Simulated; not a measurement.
La$_{2}$O$_{3}$ (space group P-3m1)

```yaml
crystal:
  lattice:
    - [3.90615, 0.00000, 0.00000]
    - [-1.95308, 3.38283, 0.00000]
    - [0.00000, 0.00000, 6.03988]
  atoms:
    - { symbol: La, position: [0.66667, 0.33333, 0.24537] }
    - { symbol: La, position: [0.33333, 0.66667, 0.75463] }
    - { symbol: O, position: [0.33333, 0.66667, 0.35398] }
    - { symbol: O, position: [0.66667, 0.33333, 0.64602] }
    - { symbol: O, position: [0.00000, 0.00000, 0.00000] }
```

E(V) scan at fixed shape, V₀ the volume above. The atoms relax within the cell's symmetry.

Calculation: PBEsol (plane waves to 420 eV, PAW, scalar-relativistic). k mesh 8×8×5 (Γ-centred), Fermi-Dirac smearing 0.05 eV. E stands for the smeared free energy. Stress and pressure are positive under compression. With the shape held, the modulus is that of even scaling; a crystal free to change shape is softer. La2O3 is run without spin polarisation. La2O3 was relaxed with its symmetry unable to fall. The relaxation of La2O3 began in C2/m and ended in this group. The zero of ΔE is the relaxed starting cell.

The scan covers V/V₀ from 0.900 to 1.100 in 13 points.

Problem. What is ΔE at V/V₀ = 1.100?

Solution. 54.4 meV/atom.

Problem. What is ΔE at V/V₀ = 0.900?

Solution. 78.4 meV/atom.

Problem. What pressure does the cell carry at V/V₀ = 0.900?

Solution. 17.3 GPa.

(Under strain, the slope of the energy per volume gives the stress and its curvature an elastic modulus.)
